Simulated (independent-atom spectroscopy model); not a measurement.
## Data sheet for Cs₂Hg₃I₈ from an independent-atom model

Density 5.318 g/cm³ (from a cell in the Crystallography Open Database); formula mass 1880 g/mol; mass fractions Cs 14.1 %, Hg 32.0 %, I 53.9 %.

**Electron-excited X-ray lines.** Simulated for a thin foil from relativistic binary-encounter-Bethe cross sections with tabulated yields, Coster-Kronig feeding and branching; no absorption or detector response. Only a fixed set of main lines is modelled (Kα, Kβ; from Sc Lℓ, Lη, Lα, Lβ1-4,6,15, Lγ1-3; from Gd Mα and Mβ, which are rough), and Siegbahn partners within 80 eV are merged at their weighted mean. Lines under 0.5 % are left out.

Conditions: 300 keV beam, spectrum up to 10 keV.

```
energy (keV)  assignment  relative intensity
       2.195    Hg Mα1,2                63.7
       2.281       Hg Mβ                34.0
       3.485        I Lℓ                 3.8
       3.780        I Lη                 1.3
       3.795       Cs Lℓ                0.97
       3.936     I Lα1,2               100.0
       4.221       I Lβ1                45.1
       4.285    Cs Lα1,2                25.3
       4.292     I Lβ3,4                18.6
       4.371       I Lβ6                0.81
       4.508    I Lβ2,15                14.0
       4.620      Cs Lβ1                11.3
       4.690    Cs Lβ3,4                 4.5
       4.803       I Lγ1                 6.4
       4.935   Cs Lβ2,15                 3.9
       5.065     I Lγ2,3                 4.0
       5.281      Cs Lγ1                 1.8
       5.549    Cs Lγ2,3                 1.0
       8.722       Hg Lℓ                 2.2
       9.899      Hg Lα2                 4.5
       9.989      Hg Lα1                39.3
```

**Electron mean free paths.** Computed with TPP-2M (inelastic) and free-atom Dirac partial waves (elastic, transport); the effective attenuation length for overlayers is L = λ(1 − 0.738 ω) with albedo ω = λ/(λ + λ_tr). The TPP-2M gap parameter is set to 0, which shortens the paths if the solid is an insulator. Both formulas are extrapolated above 2 keV.

TPP-2M valence count per formula unit: 94; free-electron plasmon energy 14.8 eV.

```
energy (eV)  inelastic λ (nm)  elastic (nm)  transport (nm)  albedo  attenuation length (nm)
        200             0.761         0.788            2.61   0.226                    0.634
        245             0.858         0.841            2.80   0.235                    0.709
        500              1.38          1.12            3.99   0.256                     1.12
       1200              2.64          1.71            8.86   0.230                     2.19
       1800              3.63          2.09            14.0   0.206                     3.08
       2000              3.95          2.21            15.9   0.199                     3.37
       3000              5.48          2.73            26.5   0.171                     4.79
       5000              8.35          3.61            53.0   0.136                     7.51
```

**Photon attenuation.** Mixture-rule values, computed from tabulated elemental coefficients (Elam et al. 2002): photoabsorption, coherent and incoherent scattering.

| hν (keV) | μ/ρ (cm²/g) | half-value layer (mm) | photo (%) | coherent (%) | incoherent (%) |
| --- | --- | --- | --- | --- | --- |
| 10 | 152.0 | 0.00857 | 97.7 | 2.3 | 0.0 |
| 20 | 43.66 | 0.0299 | 96.1 | 3.7 | 0.2 |
| 23.1 | 29.84 | 0.0437 | 95.2 | 4.5 | 0.3 |
| 28.7 | 16.88 | 0.0772 | 93.5 | 5.9 | 0.5 |
| 38.3 | 21.90 | 0.0595 | 96.5 | 3.0 | 0.5 |
| 50 | 10.93 | 0.119 | 95.0 | 4.0 | 1.0 |
| 80 | 3.156 | 0.413 | 90.1 | 6.5 | 3.4 |
| 100 | 3.034 | 0.430 | 91.9 | 4.6 | 3.5 |
| 150 | 1.094 | 1.19 | 84.5 | 6.2 | 9.2 |
| 200 | 0.5554 | 2.35 | 75.6 | 7.3 | 17.1 |

**Photoelectron survey.** Simulated without chemical shifts from Dirac-Slater cross sections, dipole angular factors and TPP-2M paths; analyser transmission is flat. The TPP-2M gap parameter is set to 0, which shortens the paths if the solid is an insulator. Listed are full shells bound by more than 14 eV, with kinetic energy above 150 eV and area above 1 % of the strongest (a doublet is listed only if both partners pass the cuts on binding and kinetic energy, and then whole if its stronger partner passes 1 %); Auger lines and the 2s levels of N, O and F are left out, and shallow levels are bands in real solids.

Conditions: photon energy 1486.7 eV, 45° between source and analyser.

Peaks as binding energy (eV) (assignment, relative intensity): 48.9 (I 4d5/2, 18.0), 50.6 (I 4d3/2, 12.4), 64.5 (Hg 5p3/2, 3.1), 77.5 (Cs 4d5/2, 5.6), 79.8 (Cs 4d3/2, 3.9), 83.1 (Hg 5p1/2, 1.3), 99.9 (Hg 4f7/2, 29.6), 104.0 (Hg 4f5/2, 23.2), 123.0 (I 4p, 22.3), 127.0 (Hg 5s, 1.2), 161.3 (Cs 4p3/2, 4.2), 172.4 (Cs 4p1/2, 2.1), 186.0 (I 4s, 5.9), 232.3 (Cs 4s, 1.6), 358.8 (Hg 4d5/2, 28.7), 378.2 (Hg 4d3/2, 19.7), 576.6 (Hg 4p3/2, 12.0), 619.3 (I 3d5/2, 100.0), 630.8 (I 3d3/2, 68.5), 680.2 (Hg 4p1/2, 3.8), 726.6 (Cs 3d5/2, 27.5), 740.5 (Cs 3d3/2, 18.8), 802.2 (Hg 4s, 2.9), 875.0 (I 3p3/2, 40.7), 931.0 (I 3p1/2, 18.2), 1003.0 (Cs 3p3/2, 9.5), 1071.0 (Cs 3p1/2, 4.0), 1072.0 (I 3s, 9.7), 1211.0 (Cs 3s, 1.9).
